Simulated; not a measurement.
**Ti₂Al and its competing phases**

Theory: DFT PBE, scalar-relativistic, plane waves, PAW. All cells share a 420 eV cutoff and Γ-centred k meshes spaced at most about 0.3 Å⁻¹ (about 0.25 or finer for metals, 2π included). No spin polarisation.

The zero of energy is the elements' standard structures at the same level; no fitted shifts are applied.

All energies are static (0 K, no zero-point motion).

The competitors are the elements and 7 reference phases of this chemical system (from databases or known types: Ti2Al, Ti3Al, Ti3Al5, Ti5Al11, TiAl, TiAl2, TiAl3), relaxed at the same level; other known phases may be missing.

The candidate was reached from: Mg2Ge type (Fm-3m).

```yaml
crystal:
  lattice:
    - [0.00000, 3.08966, 3.08966]
    - [3.08966, 0.00000, 3.08966]
    - [3.08966, 3.08966, 0.00000]
  atoms:
    - { symbol: Ti, position: [0.25000, 0.25000, 0.25000] }
    - { symbol: Ti, position: [0.75000, 0.75000, 0.75000] }
    - { symbol: Al, position: [0.00000, 0.00000, 0.00000] }
```

**Question.** Is it stable, and against what?

**Answer.** Not stable. Its formation energy is 0.286 eV/atom. The lowest competing mixture at this composition is this:

| phase | space group | source | share of atoms | ΔE_f (eV/atom) |
| --- | --- | --- | --- | --- |
| TiAl | P4/mmm (No. 123) | COD | 0.3333 | -0.406 |
| Ti3Al | P6_3/mmc (No. 194) | COD | 0.6667 | -0.280 |

The mixture lies at -0.322 eV/atom, and the candidate lies 0.61 eV/atom above it. The candidate matches no cell in the subsets of the Crystallography Open Database and the Materials Project at hand. The margin is far too high for a likely synthesis. It has the fluorite type.
